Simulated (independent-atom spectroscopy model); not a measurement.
Model calculation of the angle-resolved photoelectron peak ratio of a uniform film on a substrate, with effective attenuation lengths from TPP-2M inelastic mean free paths (nominal band gaps) corrected for elastic scattering by the single-scattering albedo, Dirac-Hartree-Slater cross sections, magic-angle geometry in the dipole approximation. Angles are from the surface normal. Film Cr (6.33 g/cm³) on SiO₂ (2.2 g/cm³), photon energy 1486.7 eV, peaks Cr 2p3/2 (film) and O 1s (substrate).

Attenuation lengths: 1.35 nm for the film peak in the film, 1.40 nm for the substrate peak in the film and 2.59 nm in the substrate.

Task: The model is R = R∞·[1 − exp(−d/(L_f cos θ))]/exp(−d/(L_s cos θ)), with L_f and L_s the lengths of the film and substrate peaks in the film, and R∞ = 2.255 the ratio of the two bulk signals. How thick is the film?

```tsv
emission angle (°)	film/substrate ratio
0	1.53
10	1.56
20	1.66
30	1.85
40	2.17
45	2.43
50	2.78
55	3.28
```

Result: d = 0.71 nm. At normal emission 1 − exp(−d/L_f) = 0.409 and exp(−d/L_s) = 0.602, which gives R ≈ 1.53.
